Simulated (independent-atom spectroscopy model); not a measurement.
Simulated microprobe data: single-scattering Monte Carlo (8000 tracks, Dirac elastic cross sections, Joy-Luo stopping), k-ratios against notional pure-element standards, absorption on the way out, no fluorescence or Coster-Kronig feeding. H to Be give no line.

Task: At 5 keV and take-off angle 52.5° a compound of density 17.85 g/cm³ gives the k-ratios Ge Lα 0.133, Pt Mα 0.853. It holds only these elements. What is its simplest formula?

Result: The composition follows by iterating the matrix correction: GePt₃, with mass fractions Ge 11.0 %, Pt 89.0 %. The matrix corrections, mass fraction over k-ratio, are Ge 0.83, Pt 1.04; the escaping fractions of the generated X-rays are Ge 0.88, Pt 0.96.

Run: 0.17 s of CPU time on 1 thread of Intel(R) Xeon(R) Processor @ 2.60GHz (shared host), peak memory 0.87 GiB. The time includes the standards where they had not yet been cached.
